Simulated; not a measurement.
BW (rock salt, Fm-3m), PBE (plane waves, PAW), all energies at zero smearing, with the estimated change up to a 700 eV cutoff added, with one set of potentials and settings (totals compare only within such a set). Cell of 2 atoms (1 B, 1 W): -10542.132 eV.

```json
[
 {"element": "B", "reference phase": "R-3m, 12 atoms in the cell", "E (eV/atom)": "-155.9170"},
 {"element": "W", "reference phase": "Im-3m, 1 atoms in the cell", "E (eV/atom)": "-10385.9177"}
]
```

Formation energy per atom, worked out: (-10542.132 − 1×(-155.9170) − 1×(-10385.9177))/2 = -0.149 eV/atom (-14 kJ per mol of atoms), at 0 K, without zero-point energy or fitted corrections.

The start of the workflow was typed in or built on a structure type; neither database checked (COD, Materials Project) lists it. COD files the formula under space group No. 141. Its standing as an ambient phase is unchecked. Symmetry was held in the PBE relaxation; its stability against distortions is not shown here. The run is not spin-polarised. The volume moved by -18 % from the start of the relaxation. The references are the lowest solids computed at this level, not always the standard phases. Scalar-relativistic: spin–orbit coupling is off unless named, which matters more the heavier the elements.

Potentials: the earlier of the program's two PAW sets.
